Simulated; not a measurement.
This cell of V3Si (A15, Cr3Si type) is off equilibrium:

```xyz
8
Lattice="4.6383 0.0000 0.0000 0.0000 4.6383 0.0000 0.0000 0.0000 4.6383" Properties=species:S:1:pos:R:3 pbc="T T T"
V      1.1596     0.0000     2.3191
V      3.4787     0.0000     2.3191
V      0.0000     2.3191     1.1596
V      0.0000     2.3191     3.4787
V      2.3191     1.1596     0.0000
V      2.3191     3.4787     0.0000
Si     0.0000     0.0000     0.0000
Si     2.3191     2.3191     2.3191
```

These are r2SCAN (plane waves to 500 eV, PAW, scalar-relativistic) values and carry that method's errors. k mesh 10×10×10 (Γ-centred), Fermi-Dirac smearing 0.05 eV. The energy includes the smearing's −TS. Compression counts positive. Relaxed V3Si ends ferromagnetic. V3Si was relaxed with its symmetry unable to fall. Other magnetic orders were not checked, so this need not be the ground state.

Q: What is the stress tensor (GPa)?

A: 
```
    5.5      0.0      0.0
    0.0      5.5      0.0
    0.0      0.0      5.5
```
The pressure, a third of the trace, is 5.5 GPa.

Q: It is the relaxed cell scaled evenly to V/V₀ = 0.975, atoms relaxed where free. What is its energy relative to the relaxed cell?

A: 5 meV/atom.

(A scan under strain: stresses follow from slopes of the energy per volume, elastic moduli from its curvatures.)
